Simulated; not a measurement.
Zr (hcp (Mg type), space group No. 194) at seven volumes, DFT-LDA with PAW potentials, shape and atoms relaxed at each. One row is withheld.

```
V (Å³/atom)  P (GPa)
-----------  -------
19.825         10.92
20.479          6.84
21.132             ?
21.786          0.00
22.439         -2.87
23.093         -5.44
23.747         -7.71
```

Task: Fit the shown pressures and predict the withheld one.

Result: P = (3/2)B₀(x^(7/2) − x^(5/2))[1 + (3/4)(B′ − 4)(x − 1)] with x = (V₀/V)^(2/3). Least squares on the six rows gives V₀ = 21.785 Å³/atom, B₀ = 101 GPa, B′ = 2.87. At V = 21.132, x = 1.0205 and P = 3.21 GPa. The run itself gave 3.22 GPa.

Space group P6_3/mmc (hcp (Mg type)). Symmetry was held in the LDA relaxation; of distortions, only those at the zone centre were tested. No spin polarisation was allowed.

Potentials: the earlier of the program's two PAW sets. The files were generated under PBE; for other functionals the program regenerates the frozen cores, and for LDA and PBEsol the local potential too.
